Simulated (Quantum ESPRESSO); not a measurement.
```
CELL_PARAMETERS angstrom
      0.00000     4.52231     4.52231
      4.52231     0.00000     4.52231
      4.52231     4.52231     0.00000
ATOMIC_POSITIONS crystal
  Li 0.71687 0.71687 0.28313
  Li 0.28313 0.28313 0.71687
  Li 0.28313 0.71687 0.71687
  Li 0.71687 0.28313 0.28313
  Li 0.71687 0.28313 0.71687
  Li 0.28313 0.71687 0.28313
  Br 0.25000 0.25000 0.25000
  Br 0.75000 0.75000 0.75000
  Br 0.00000 0.00000 0.00000
  N  0.50000 0.50000 0.50000
```
The cell was made here from a computed Materials Project entry: Li1 and its equivalents moved by 0.04 Å along (0.00, 0.00, 1.00), space group kept. The parent is Li6Br3N in Fm-3m; whether this form has been observed was not checked. Stability against distortions was not tested.

A lattice sum over point charges, one formal value an element (Li +1, Br -1, N -3), with no Sternheimer factor, costs far less than a self-consistent run. Taken along the main axis of each site's self-consistent tensor, it gives:

```tsv
site	V along that axis, point charges (a.u.)
Li (atoms 1, 2, 3, 4, 5, 6)	-0.100
```

Q: How do the values of a PBE PAW density (pw.x of a modified build of Quantum ESPRESSO, JTH datasets) with the all-electron reconstruction of Petrilli and co-workers compare?

A: 
| site | Vzz, PAW (a.u.) | PAW over point charges |
|---|---|---|
| Li | -0.048 | 0.5 |
  Cores are frozen. Against all-electron runs on small test molecules, this scheme's |Vzz| missed by +6 % on Li.
